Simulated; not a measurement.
## Understanding PbO-type AcN from first principles

The computed numbers are results of PBE, scalar-relativistic (no spin polarisation) in a plane-wave PAW code at 600 eV, Γ-centred 6×6×6 mesh, 0.05 eV Gaussian smearing. The datasets are the program's generated set soft_2.

The cell came from substitution into a structure type; whether the compound takes it is for experiment to say.

The relaxed structure (symmetry read at 0.01 Å). Symmetry: P4/nmm, No. 129, tetragonal system. The conventional cell has a = 4.619 Å, b = 4.619 Å, c = 3.992 Å, α = 90.00°, β = 90.00°, γ = 90.00°. Around Ac (site symmetry 4mm) lie 4 N at 2.53 Å. Around N (site symmetry -4m2) lie 4 Ac at 2.53 Å. (Shells end 15 % past the nearest neighbour.)

Problem. Should it be a metal or an insulator?

Solution. Formal charges Ac³⁺, N³⁻ balance and leave closed shells on every ion, so a band insulator is expected, and the gap is 0.81 eV.

Problem. What kind of gap is it?

Solution. It is indirect: 0.81 eV, against 1.09 eV for the smallest direct gap. Within 0.6 eV of the edges the projected states are 75 % N 2p at the top of the valence band and 44 % Ac 7s at the bottom of the conduction band. The conduction edge mixes several shells, so no single label fits the gap.

Problem. How ionic is it?

Solution. Bader charges against formal ones: Ac +1.77 (+3), N −1.77 (−3). The cations give up 59 % of the formal charge; Bader charges stay under formal ones because the anions' density reaches into the cations' basins, the more so the higher the formal charge and the softer the anion.

Problem. How stiff is it, in energy terms?

Solution. B0·V0 = 34.6 GPa × 21.29 Å³ = 4.59 eV/atom sets the scale: near the minimum ΔE ≈ ½ B0 V0 x², with x = V/V0 − 1, and a pressure of 0.3 GPa squeezes the volume by about 1 %. At the ends of the curve: x = −5.5 % predicts 6.9 meV/atom and the run gives 8.2; x = +10.0 % predicts 23.0 meV/atom and the run gives 17.0. The lopsidedness is anharmonic: atoms resist being pushed together more than being pulled apart.

All results together:

```
Volume                                                : 21.29 Å³/atom
Band gap                                              : 0.81 eV
Smallest direct gap                                   : 1.09 eV
Bader charges                                         : Ac 1.77; N -1.77 e
f electrons (orthogonalised atomic orbitals)          : Ac 0.59
Formation energy from the elements (0 K, uncorrected) : -0.96 eV/atom
Bulk modulus (Birch–Murnaghan)                        : 35 GPa
Pressure derivative B0′                               : 8.2
```

Semilocal functionals underestimate band gaps, commonly by a third or more. The equation of state has an unusual shape (B0′ outside 2.8 to 7.5), so B0 is less sure. Spin–orbit coupling, which matters for such heavy elements, is left out.

Wall times with 4 atoms in the input, where recorded: PBE fixed-volume relaxation (7 runs), 32 to 47 s each; PBE single point, 40 s. They ran on 2 threads of Arm Neoverse V1. Launch command: `dft run input.yaml --threads 2 --pin off --max-ram 3072MiB --backend cpu --events-out ev --progress --plain --runs-dir out`. The times give a sense of scale, and aren't a controlled comparison. The hosts were shared with other jobs. The program was a development build.
